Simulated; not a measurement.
## NiRhN2: computed property card

NiRhN₂:
```xyz
4
Lattice="1.4799 0.8544 5.8388 -1.4799 0.8544 5.8388 0.0000 -1.7089 5.8388" Properties=species:S:1:pos:R:3 pbc="T T T"
Rh     0.0000     0.0000     8.7582
Ni     0.0000     0.0000     0.0000
N      0.0000     0.0000    15.7390
N      0.0000     0.0000     1.7773
```

Space group R-3m (No. 166); conventional cell a = b = 2.960 Å, c = 17.516 Å, α = β = 90.00°, γ = 120.00°.

Method: plane-wave PAW PBE. Structure relaxed to zero pressure with the same functional. Other levels are named where they apply.

Cell and energy:

- Volume per atom: 11.07 Å³
- Density: 7.11 g/cm³
- Formation energy from the elements (no fitted shifts): 65 kJ/mol-atom

Electronic structure:

Electronic character: metallic (no gap)
Density of states at the Fermi level: 1.0 states/eV per atom (mean over ±0.08 eV)

Magnetism:

* **Magnetic order**: non-magnetic (starting moments vanished)

The start of the workflow was typed in or built on a structure type; neither database checked (COD, Materials Project) lists it. Whether it is the stable phase at ambient conditions was not checked. The cell was relaxed with PBE under the symmetry of its start; whether a distortion lowers the energy is not shown. The workflow began spin-polarised and lost its moments. Its formation energy is positive at this level, so the cell may be metastable or incomplete. The references are the lowest solids computed at this level, not always the standard phases (solids in place of the gases). Spin–orbit coupling is left out wherever it is not named.

Potentials: the earlier of the program's two PAW sets.
